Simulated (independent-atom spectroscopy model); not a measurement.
Simulated ion backscattering from a thin film (Rutherford cross sections with L'Ecuyer screening, mean atomic weights, no energy loss or resonances); ideal resolution, and atoms about as light as the ion give no peak. Conditions: 3 MeV ⁷Li ions, scattering angle 165°.

Problem. Which composition gives this spectrum?

| energy (keV) | relative intensity |
| --- | --- |
| 1496 | 54.1 |
| 2314 | 100.0 |

In this model the signal per atom, relative to the largest, is 0.180 for the peak at 1496, 1.00 for the peak at 2314.

A. CaPd
B. Ca₃Pd₂
C. Ca₃Pd
D. CaPd₅

Solution. C. Assignments: 1496 Ca, 2314 Pd. Intensity over signal per atom gives Ca 54.1/0.180 ≈ 300, Pd 100.0/1.00 ≈ 100, in the ratio 3 : 1.
